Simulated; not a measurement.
Here is the system:

RbTmS$_{2}$:
```yaml
crystal:
  lattice:
    - [2.02031, 1.16643, 7.58013]
    - [-2.02031, 1.16643, 7.58013]
    - [0.00000, -2.33285, 7.58013]
  atoms:
    - { symbol: Tm, position: [0.50000, 0.50000, 0.50000], spin: 1.8 }
    - { symbol: S, position: [0.22953, 0.22953, 0.22953], spin: 0.1 }
    - { symbol: S, position: [0.77047, 0.77047, 0.77047], spin: 0.1 }
    - { symbol: Rb, position: [0.00000, 0.00000, 0.00000] }
```

This is the r²SCAN-relaxed structure. x, y and z are the axes in which the lattice vectors are written.

Question: All from r²SCAN in a plane-wave PAW code, unless another level is named. Give the hole effective mass, band 1 of 2 at the edge.

Answer: 0.89 along x, 3.2 along z (mₑ).

Question: Give the smallest direct gap on the standard path.

Answer: 0.29 eV.

Question: What about the weight of the valence-edge state by species (Voronoi cells)?

Answer: S 76 %, Tm 23 %.

Question: Predict the valence-band maximum.

Answer: at Γ.

Question: Predict the weight of the conduction-edge state by species (Voronoi cells).

Answer: Tm 97 %, S 3 %.

Space group R-3m. The workflow started from an entry of the Crystallography Open Database (COD, 293 K). Its standing as an ambient phase is unchecked. The cell was relaxed with r²SCAN under the symmetry of its start; whether a distortion lowers the energy is not shown. The final state is ferromagnetic, the only order run, not a proven ground state. The cell computed holds one magnetic atom, so no antiferromagnetic order was within reach. The 4f shell is in the valence, and the state reached may lie above the lowest one. Other orbital occupations within this spin state were not tried. No Hubbard U is applied. Spin–orbit coupling is left out wherever it is not named.

Potentials: the later of the program's two PAW sets.
